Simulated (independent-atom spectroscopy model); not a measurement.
Simulated ion backscattering from a thin film (Rutherford cross sections with L'Ecuyer screening, mean atomic weights, no energy loss or resonances); ideal resolution, and atoms about as light as the ion give no peak. Conditions: 2 MeV ⁴He ions, scattering angle 165°.

**Question.** Which composition gives this spectrum?

| energy (keV) | relative intensity |
| --- | --- |
| 1501 | 2.7 |
| 1757 | 100.0 |
| 1789 | 59.4 |

In this model the signal per atom, relative to the largest, is 0.179 for the peak at 1501, 0.748 for the peak at 1757, 1.00 for the peak at 1789.

A. Pr₄MnSb₉
B. Pr₂Mn₂Sb₇
C. Pr₂MnSb₁₀
D. Pr₂MnSb₁₁

**Answer.** A. Assignments: 1501 Mn, 1757 Sb, 1789 Pr. Intensity over signal per atom gives Mn 2.7/0.179 ≈ 15, Sb 100.0/0.748 ≈ 130, Pr 59.4/1.00 ≈ 59, in the ratio 1 : 9 : 4.
